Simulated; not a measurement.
W:
```yaml
crystal:
  lattice:
    - [2.75237, 0.00000, 0.00000]
    - [-1.37618, 2.38362, 0.00000]
    - [0.00000, 0.00000, 4.88917]
  atoms:
    - { symbol: W, position: [0.33333, 0.66667, 0.75000] }
    - { symbol: W, position: [0.66667, 0.33333, 0.25000] }
```

Relaxed with PBEsol. Special points in fractions of this cell's reciprocal vectors: Γ (0.000, 0.000, 0.000); M (0.500, 0.000, 0.000); K (0.333, 0.333, 0.000); A (0.000, 0.000, 0.500); L (0.500, 0.000, 0.500); H (0.333, 0.333, 0.500).

Task: List the band energies nearest the Fermi level at these points for plane-wave PAW PBEsol with spin–orbit coupling.

Result: In eV from the Fermi level; about four levels below and three above (degenerate sets whole), none deeper than 8.9 eV; points with the same levels are listed once.

| k | below | above |
|---|---|---|
| Γ | -0.23 -0.23 -0.16 -0.16 | 0.47 0.47 1.90 1.90 |
| M | -0.60 -0.60 -0.01 -0.01 | 4.82 4.82 5.88 5.88 |
| K | -1.71 -1.71 -1.53 -1.53 | 0.37 0.37 3.16 3.16 |
| A | -0.15 -0.15 -0.15 -0.15 | 3.50 3.50 3.50 3.50 |
| L | -3.58 -3.58 -3.58 -3.58 | 1.14 1.14 1.14 1.14 |
| H | -1.57 -1.57 -1.30 -1.30 | 0.50 0.50 0.82 0.82 |

Space group P6_3/mmc (hcp (Mg type)). The start of the workflow was typed in or built on a structure type; the Crystallography Open Database copy checked does not list it. It is not the phase usual at ambient conditions (space group No. 229). The cell was relaxed with PBEsol under the symmetry of its start; of distortions, only those at the zone centre were tested. No spin polarisation was allowed.

Potentials: the earlier of the program's two PAW sets. The files were generated under PBE; for other functionals the program regenerates the frozen cores, and for LDA and PBEsol the local potential too.
